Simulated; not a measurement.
A starting guess for Ta:

```yaml
crystal:
  lattice:
    - [-1.65500, 1.65500, 1.65500]
    - [1.65500, -1.65500, 1.65500]
    - [1.65500, 1.65500, -1.65500]
  atoms:
    - { symbol: Ta, position: [0.00000, 0.00000, 0.00000] }
```

Problem. What pressure does DFT-r²SCAN with PAW potentials find here?

Solution. -1.3 GPa.

Problem. Cell and atoms are relaxed under the start's symmetry. What changes?

Solution. The volume shrinks by 0.6 % and the energy changes by 0 meV/atom; space group Im-3m. Structure at the end of this first relaxation, on a 14×14×14 k-mesh:
```yaml
crystal:
  lattice:
    - [-1.65159, 1.65159, 1.65159]
    - [1.65159, -1.65159, 1.65159]
    - [1.65159, 1.65159, -1.65159]
  atoms:
    - { symbol: Ta, position: [0.00000, 0.00000, 0.00000] }
```

Symmetry was held in the r²SCAN relaxation. The run is not spin-polarised. Spin–orbit coupling is left out wherever it is not named.

Potentials: the earlier of the program's two PAW sets. The files were generated under PBE; for other functionals the program regenerates the frozen cores, and for LDA and PBEsol the local potential too.
